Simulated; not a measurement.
Cr:
```
Cr
1.0
    2.30669     0.00000     0.00000
    0.00000     2.30669     0.00000
    0.00000     0.00000     2.30669
Cr
1
Cartesian
  0.00000   0.00000   0.00000
```

Relaxed with PBEsol. Special points in fractions of this cell's reciprocal vectors: Γ (0.000, 0.000, 0.000); X (0.000, 0.500, 0.000); M (0.500, 0.500, 0.000); R (0.500, 0.500, 0.500).

### Question
List the band energies nearest the Fermi level at these points for PBEsol (plane waves, PAW).

### Answer
In eV from the Fermi level; about four levels below and three above (degenerate sets whole), none deeper than 8.9 eV; … stands for higher levels left out; points with the same levels are listed once.

```
k              below           above
-  -----------------  --------------
Γ  -7.57 -3.38 -3.38  2.58 2.58 2.58
X  -3.22 -2.57 -0.75     0.48 0.48 …
M        -4.89 -1.77  0.94 0.94 3.99
R  -3.18 -3.18 -3.18     4.11 4.11 …
```

Space group Pm-3m (simple cubic). The cell is a constructed one: a structure type filled with these elements; neither database checked (COD, Materials Project) lists it. It is not the phase usual at ambient conditions (space group No. 229). The cell was relaxed with PBEsol under the symmetry of its start. At this level the phase is mechanically unstable. The workflow began spin-polarised and lost its moments.

Potentials: the earlier of the program's two PAW sets. The files were generated under PBE; for other functionals the program regenerates the frozen cores, and for LDA and PBEsol the local potential too.
